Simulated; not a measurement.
A starting guess for AlAs:

```yaml
crystal:
  lattice:
    - [3.40764, 0.00000, 0.00000]
    - [-1.70382, 2.95110, 0.00000]
    - [0.00000, 0.00000, 3.32569]
  atoms:
    - { symbol: Al, position: [0.00000, 0.00000, 0.00000] }
    - { symbol: As, position: [0.66667, 0.33333, 0.50000] }
```

Task: What pressure does PBE (plane waves, PAW) find here?

Result: 12.6 GPa.

Task: Cell and atoms are relaxed under the start's symmetry. What changes?

Result: The volume grows by 16.7 % and the energy changes by -140 meV/atom; space group P-6m2. Structure at the end of this first relaxation, on a coarse k-mesh:
```yaml
crystal:
  lattice:
    - [3.73947, 0.00000, 0.00000]
    - [-1.86974, 3.23848, 0.00000]
    - [0.00000, 0.00000, 3.22322]
  atoms:
    - { symbol: Al, position: [0.00000, 0.00000, 0.00000] }
    - { symbol: As, position: [0.66667, 0.33333, 0.50000] }
```

The cell is a constructed one: a structure type filled with these elements; neither database checked (COD, Materials Project) lists it. It is not the phase usual at ambient conditions (space group No. 216). Symmetry was held in the PBE relaxation; whether a distortion lowers the energy is not shown.

Potentials: the later of the program's two PAW sets.
